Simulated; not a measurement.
## Relaxing a structure of AlNi3

The start is a generated cell, AlNi3 built in the AFLOW prototype A3B_hP4_191_bc_a (as in Li3N). Cell shape, volume and atoms are optimised at zero target pressure with PBEsol (plane waves to 420 eV, PAW, scalar-relativistic). The first steps use a coarse 10×10×9 k-mesh.

The start:
```yaml
crystal:
  lattice:
    - [3.63077, 0.00000, 0.00000]
    - [-1.81538, 3.14434, 0.00000]
    - [0.00000, 0.00000, 3.84508]
  atoms:
    - { symbol: Ni, position: [0.00000, 0.00000, 0.50000] }
    - { symbol: Ni, position: [0.33333, 0.66667, 0.00000] }
    - { symbol: Ni, position: [0.66667, 0.33333, 0.00000] }
    - { symbol: Al, position: [0.00000, 0.00000, 0.00000] }
```
Spin-polarised start, with parallel moments on Ni.

### Question
What pressure does the first self-consistent step give?

### Answer
+75.2 GPa (positive: the cell is compressed).

### Question
How do the shortest distances between atoms change?

### Answer
The closest pairs of elements (up to four, under 3.6 Å), start → end: Al–Ni 1.92 → 2.19 Å; Ni–Ni 2.10 → 2.35 Å.

### Question
What magnetic moments remain?

### Answer
Zero (the starting moments vanished).

### Question
Write out the relaxed structure.

### Answer

```cif
data_AlNi3
_chemical_formula_sum 'Ni3 Al1'
_space_group_name_H-M_alt 'P6/mmm'
_space_group_IT_number 191
_space_group_name_Hall '-P 6 2'
_cell_length_a 4.06293
_cell_length_b 4.06293
_cell_length_c 4.37205
_cell_angle_alpha 90.000
_cell_angle_beta 90.000
_cell_angle_gamma 120.000
loop_
_atom_site_label
_atom_site_type_symbol
_atom_site_symmetry_multiplicity
_atom_site_Wyckoff_symbol
_atom_site_fract_x
_atom_site_fract_y
_atom_site_fract_z
_atom_site_occupancy
Ni1 Ni 1 b 0.00000 0.00000 0.50000 1
Ni2 Ni 2 c 0.33333 0.66667 0.00000 1
Al1 Al 1 a 0.00000 0.00000 0.00000 1
```

The space group stays P6/mmm (No. 191) (the run could not lower it); the end is AFLOW prototype A3B_hP4_191_bc_a (as in Li3N), with 4 atoms in the primitive cell. Final values are on a 13×13×11 k-mesh of the relaxed cell. No spin polarisation in the result: the starting moments vanished. A magnetic state may lie lower.

The run could not lower the symmetry of its start; a shaken copy of this end point relaxes with PBEsol to Pmma (No. 51), 1.16 eV/atom lower.

The relaxed structure here is a generated cell of AlNi3: the first start was made by placing the elements on the sites of a structure type, and the end was not matched to a known phase here, so it may be hypothetical. Known forms of AlNi3 include space group No. 221.
